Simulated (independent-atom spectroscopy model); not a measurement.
Calculated: angle-resolved photoelectron peak ratio of a uniform film on a substrate, with effective attenuation lengths from TPP-2M inelastic mean free paths (nominal band gaps) corrected for elastic scattering by the single-scattering albedo, Dirac-Hartree-Slater cross sections, magic-angle geometry in the dipole approximation. Angles are from the surface normal. Film TiSi₂ (3.89 g/cm³) on SiO₂ (2.2 g/cm³), photon energy 5414.7 eV, peaks Ti 1s (film) and O 1s (substrate).

Attenuation lengths: 0.927 nm for the film peak in the film, 7.24 nm for the substrate peak in the film and 10.6 nm in the substrate.

Problem. The model is R = R∞·[1 − exp(−d/(L_f cos θ))]/exp(−d/(L_s cos θ)), with L_f and L_s the lengths of the film and substrate peaks in the film, and R∞ = 1.920 the ratio of the two bulk signals. How thick is the film?

```tsv
emission angle (°)	film/substrate ratio
0	2.30
10	2.32
20	2.38
30	2.49
40	2.66
45	2.78
50	2.93
55	3.12
```

Solution. d = 2.1 nm. At normal emission 1 − exp(−d/L_f) = 0.896 and exp(−d/L_s) = 0.748, which gives R ≈ 2.30.
